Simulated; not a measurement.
A starting guess for Cd:

```
CELL_PARAMETERS angstrom
      2.98000     0.00000     0.00000
     -1.49000     2.58076     0.00000
      0.00000     0.00000     5.62028
ATOMIC_POSITIONS crystal
  Cd 0.33333 0.66667 0.75000
  Cd 0.66667 0.33333 0.25000
```

Q: What pressure does PBE+D3(BJ) (plane waves, PAW) find here?

A: -0.6 GPa.

Q: Cell and atoms are relaxed under the start's symmetry. What changes?

A: The volume shrinks by 1.6 % and the energy changes by -2 meV/atom; space group P6_3/mmc. Structure at the end of this first relaxation, on a coarse k-mesh:
```
CELL_PARAMETERS angstrom
      2.98626     0.00000     0.00000
     -1.49313     2.58617     0.00000
      0.00000     0.00000     5.50608
ATOMIC_POSITIONS crystal
  Cd 0.33333 0.66667 0.75000
  Cd 0.66667 0.33333 0.25000
```

The cell was relaxed with PBE+D3(BJ) under the symmetry of its start. The pairwise dispersion correction was not fitted to metals.

Potentials: the earlier of the program's two PAW sets.
